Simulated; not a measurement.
Crystals of one structure type (rock salt), relaxed and computed with plane-wave PAW PBEsol; HSE06 gaps on those cells.

```
crystal  a (Å)  gap (eV)  G_Hill (GPa)  HSE06 gap (eV)  electron conductivity mass (mₑ)  Θ_D (K)
-------  -----  --------  ------------  --------------  -------------------------------  -------
LiH      3.981      2.73          44.8            3.96                             0.27     1190
LiF        ___       ___           ___             ___                              ___      ___
LiCl     5.064      6.35          23.6            7.96                             0.46      430
KF       5.307      6.15          18.1            8.30                             0.54      330
LiBr     5.411      4.98          19.0            6.39                             0.34      278
LiI      5.902      4.31          15.0            5.31                             0.55      208
CsF      5.956      5.39          10.6            7.36                             0.40      167
```

Question: Some entries are withheld; supply them.

Answer: 
- LiF, a (Å): 4.008
- LiF, gap (eV): 9.05
- LiF, G_Hill (GPa): 51.9
- LiF, HSE06 gap (eV): 11.54
- LiF, electron conductivity mass (mₑ): 0.88
- LiF, Θ_D (K): 723

All cells were relaxed under the symmetry of their starts (and spin orders); stability against distortions was not tested throughout. Scalar-relativistic: spin–orbit coupling is off unless named, which matters more the heavier the elements.

Potentials: the later of the program's two PAW sets.
